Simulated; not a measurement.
ScOF:
Space group P4/nmm, origin choice 1 (No. 129); a = b = 3.5360 Å, c = 5.0284 Å, α = β = γ = 90.00°

| atom | site | symmetry | x | y | z |
|---|---|---|---|---|---|
| Sc | 2c | 4mm | 0.0000 | 0.5000 | 0.2911 |
| O | 2b | -4m2 | 0.5000 | 0.5000 | 0.5000 |
| F | 2a | -4m2 | 0.0000 | 0.0000 | 0.0000 |

Relaxed at zero pressure with plane-wave PAW LDA.

**Question.** The volume is raised by 3 % and shape and atoms relax at that volume. What pressure results, and how do the axes share the change?

**Answer.** -4.9 GPa; a 0.9 %, b 0.9 %, c 1.1 %; the energy rises by 5 meV/atom.

**Question.** The gap sampled on the k-mesh is 4.41 eV before. And after?

**Answer.** 4.37 eV.

**Question.** Give the new structure.

**Answer.** 
Space group P4/nmm, origin choice 1 (No. 129); a = 3.569 Å, b = 3.569 Å, c = 5.083 Å, α = 90.00°, β = 90.00°, γ = 90.00°

| atom | site | symmetry | x | y | z |
|---|---|---|---|---|---|
| Sc | 2c | 4mm | 0.0000 | 0.5000 | 0.2928 |
| O | 2b | -4m2 | 0.5000 | 0.5000 | 0.5000 |
| F | 2a | -4m2 | 0.0000 | 0.0000 | 0.0000 |

The phase is kept; no other phase was compared at this pressure.

The workflow started from a Materials Project entry (that database holds measured and hypothetical structures alike); the Crystallography Open Database copy checked does not list it. Its standing as an ambient phase is unchecked. The cell was relaxed with LDA under the symmetry of its start. At this level the phase is dynamically unstable (imaginary phonons). The run is not spin-polarised.

Potentials: the later of the program's two PAW sets.
